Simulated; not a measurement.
Input file for the unnamed code:

Unnamed-code input:
```yaml
crystal:
  lattice:
    - [3.0906904037, 0.0, 0.0]
    - [0.0, 3.0906904037, 0.0]
    - [0.0, 0.0, 3.0906904037]
  atoms:
    - { symbol: Mg, position: [0.0, 0.0, 0.0] }
    - { symbol: Rh, position: [0.5, 0.5, 0.5] }
kpoints:
  mp_grid: { grid: [13, 13, 13] }
  band_path:
    path:
      - [[0.0, 0.0, 0.0], [0.0, 0.5, 0.0], [0.5, 0.5, 0.0], [0.0, 0.0, 0.0], [0.5, 0.5, 0.5], [0.0, 0.5, 0.0]]  # Γ-X-M-Γ-R-X
      - [[0.5, 0.5, 0.5], [0.5, 0.5, 0.0]]  # R-M
    npoints: 18
hamiltonian:
  xc: r2scan
  pseudopotentials: { kind: paw }
scf:
  n_extra_bands: 8
  convergence: { dr2_threshold: 0.0000000001 }
  occupations: { method: gaussian, width: 0.1 }
checkpoint: { write: metal.run }
output:
  forces: true
  stress: true
  eigenvalues: true
  cutoff_correction: 700 eV
  dos:
    e_range: [-15.0, 12.0]
    de: 0.05
    nscf_kmesh: { grid: [20, 20, 20] }
    projected: { site_lists: { cell: [Mg, Rh] } }
```

Output (shortened):

```
Pseudopotentials: kind: paw
Pseudopotential: Mg, paw, valence charge 10
Pseudopotential: Rh, paw, valence charge 17
Functional definition: r2SCAN
Crystal: 2 atoms, lattice volume = 29.523 Å³
Basis set: ecut = 500 eV, 739 PW (Γ), exchange–correlation on 96×96×96 points (64 copies of the dense FFT grid, shifted against one another)
Bands: 22, of which v1, the nominal top of the filled ones, is band 14 counted from 1 (13 counted from 0)
Symmetry: 48 space group operations
Space group: Pm-3m (ITA 221), of the structure as read, at distance tolerance 3.1e-5 Å
k-points: 84 of 2197
PAW frozen core: Mg, regenerated for the run's functional
PAW frozen core: Rh, regenerated for the run's functional
Initial wavefunctions: pseudopotential atomic-orbital guess
Eigensolver: davidson
Functional: x = r2scan, c = r2scan; τ floored in thin density (d = 2e-4 eV/Å³)
SCF iter   1: F=—  HF=-8342.585048 eV  |F-HF|=—  |Δ(HF+E_count)|=         —  Δρ=1.10e-2  dr2=2.35e-2  dr2_τ=1.61e-2  ethr=1.77e-3  ⟨swp⟩=5.0  Hψ=7965  notcnv=0  defer=72
all-band conjugate gradients solve this SCF's bands
preconditioner: auto → none
SCF iter   2: F=—  HF=-8342.615064 eV  |F-HF|=—  |Δ(HF+E_count)|=   3.00e-2  Δρ=6.38e-3  dr2=8.36e-3  dr2_τ=4.50e-4  ethr=8.70e-5  ⟨swp⟩=2.0  Hψ=3703  notcnv=0  defer=245
SCF iter   3: F=—  HF=-8342.614682 eV  |F-HF|=—  |Δ(HF+E_count)|=   3.82e-4  Δρ=2.67e-3  dr2=2.13e-3  dr2_τ=1.55e-4  ethr=3.09e-5  ⟨swp⟩=2.0  Hψ=1948  notcnv=0  defer=245
SCF iter   4: F=—  HF=-8342.614779 eV  |F-HF|=—  |Δ(HF+E_count)|=   9.65e-5  Δρ=2.42e-3  dr2=2.24e-3  dr2_τ=1.86e-4  ethr=7.88e-6  ⟨swp⟩=2.1  Hψ=2554  notcnv=0  defer=245
SCF iter   5: F=—  HF=-8342.614335 eV  |F-HF|=—  |Δ(HF+E_count)|=   4.44e-4  Δρ=2.27e-4  dr2=7.46e-6  dr2_τ=2.23e-7  ethr=7.88e-6  ⟨swp⟩=1.8  Hψ=1833  notcnv=0  defer=245
SCF iter   6: F=—  HF=-8342.614338 eV  |F-HF|=—  |Δ(HF+E_count)|=   2.92e-6  Δρ=6.68e-5  dr2=1.93e-6  dr2_τ=1.40e-7  ethr=2.76e-8  ⟨swp⟩=2.0  Hψ=2217  notcnv=0  defer=245
SCF iter   7: F=—  HF=-8342.614334 eV  |F-HF|=—  |Δ(HF+E_count)|=   3.16e-6  Δρ=1.14e-5  dr2=5.27e-8  dr2_τ=3.29e-9  ethr=7.15e-9  ⟨swp⟩=1.8  Hψ=1816  notcnv=0  defer=245
SCF iter   8: F=—  HF=-8342.614334 eV  |F-HF|=—  |Δ(HF+E_count)|=   2.75e-9  Δρ=1.68e-6  dr2=9.34e-10  dr2_τ=8.05e-11  ethr=1.95e-10  ⟨swp⟩=2.0  Hψ=2007  notcnv=0  defer=245
SCF iter   9: F=-8342.614334 eV  HF=-8342.614334 eV  |F-HF|=1.82e-12  |Δ(HF+E_count)|=  9.46e-11  Δρ=1.54e-7  dr2=7.70e-12  dr2_τ=1.22e-12  ethr=1.00e-12  ⟨swp⟩=9.2  Hψ=7777  notcnv=0
SCF 1 converged in 9 iterations: F = -8342.614334 eV  dr2 = 7.70e-12
NSCF: frozen V_eff on 110 k-points
NSCF: frozen V_eff on 286 k-points
SCF converged after 9 iterations
Free energy (F): -8342.614334 eV
Harris-Foulkes:  -8342.614334 eV  (|F-HF|=1.82e-12)
Internal energy: -8342.610116 eV  (E = F + TS)
E sigma→0 (E₀):  -8342.612225 eV
Entropy (-TS):   -0.004218 eV (-2.109 meV/atom)
Estimated correction to a cutoff of 700 eV: -0.002716 eV
Fermi energy:    13.912641 eV
--- Per-component energies (eV) ---
  E_band       = -492.241539
  E_kinetic    = 652.773712
  E_local      = -3243.992721  (includes V_loc(G=0)·N_el)
  E_nonlocal   = 453.645640
  E_hartree    = 1147.717683
  E_xc         = -244.818652
  E_vxc        = -355.664052  (∫ρ·V_xc dr)
  E_paw        = -3901.266959  (= ΣΔE_a)
  E_vpaw       = -318.985661  (= ΣTr[D̂ρ^β])
  E_aug_tail   = 0.000629  (compensation charges beyond the density's cutoff)
  E_vtau       = 24.545460  (kinetic-family band-sum trace: ∫τ·v_τ [+ j·A + Jᵃ·Aᵃ] dr)
  E_ewald      = -3206.273280
  E_core_change = -0.396168  (= ΣΔE_core)
  E_smearing   = -0.004218  (= −TS)
  E_closure    = 0.000000  (closes the sum)
  Σ components = -8342.614334   (vs F -8342.614334, Δ=0.00e0)
  [band-id]    e_kinetic+e_local+e_nonlocal+2·e_hartree+e_vxc+e_vpaw+e_augmentation_tail+e_vtau = -492.241628   (vs E_band -492.241539, Δ=-8.90e-5)
--- Forces (eV/Å), atoms counted from 1 ---
  atom   1  Mg     0.00000000     0.00000000     0.00000000
  atom   2  Rh     0.00000000     0.00000000     0.00000000
  max |Σ_I F_I| component: 0.0 eV/Å
--- Stress (GPa, compression-positive) ---
       -0.007498       0.000000       0.000000
        0.000000      -0.007498       0.000000
        0.000000       0.000000      -0.007498
  P = ⅓ Tr σ = -0.0075 GPa (-0.075 kbar)
  The stress holds the Pulay correction. Without it, at fixed plane waves, as pw.x and ABINIT print it: P = -0.0581 GPa
  The stress includes an estimate of the error left by incomplete SCF convergence (largest component 0.0002 GPa).
--- Band table (eV; the first three rows and the last of 84) ---
  k-point 0: bands = ["-65.5877", "-63.0000", "-32.6771", "-32.6771", "-32.6771", "-28.0977", "-28.0977", "-28.0977", "6.5806", "10.8794", "10.8794", "13.6236", "13.6236", "13.6236", "22.8641", "22.8641", "22.8641", "25.9322", "25.9322", "32.1400", "35.1529", "35.1529"]
  k-point 1: bands = ["-65.5873", "-63.0000", "-32.6830", "-32.6765", "-32.6765", "-28.0996", "-28.0978", "-28.0978", "6.6919", "10.9080", "10.9306", "13.5498", "13.5498", "13.6317", "22.0227", "23.0256", "23.0256", "25.7844", "26.6266", "32.4854", "34.8642", "34.8642"]
  k-point 2: bands = ["-65.5861", "-62.9998", "-32.6992", "-32.6747", "-32.6747", "-28.1047", "-28.0980", "-28.0980", "7.0182", "10.9888", "11.0707", "13.3545", "13.3545", "13.6542", "20.4865", "23.4795", "23.4795", "25.3846", "27.6991", "33.5406", "34.0777", "34.0777"]
  k-point 83: bands = ["-65.5670", "-62.9958", "-32.7566", "-32.7563", "-32.7563", "-28.1241", "-28.1241", "-28.1238", "10.5538", "10.6025", "10.6025", "14.6492", "14.6492", "18.2014", "18.8431", "18.8431", "22.4227", "23.6770", "23.6770", "23.9874", "25.2903", "42.4689"]
  band table: 22 of 22 bands, residual norms ≤ 1.0e-3 eV
```

Cost: about 18 core-seconds (a rough figure) on shared cores.

The first step of the workflow began from a Materials Project structure, measured or hypothetical; the Crystallography Open Database files this formula in space group No. 221, but the cells were not matched. Its standing as an ambient phase is unchecked. The cell was relaxed with r²SCAN under the symmetry of its start; whether a distortion lowers the energy is not shown. No spin polarisation was allowed. Spin–orbit coupling is left out wherever it is not named.

Potentials: the later of the program's two PAW sets.

The unnamed code is a plane-wave DFT program.
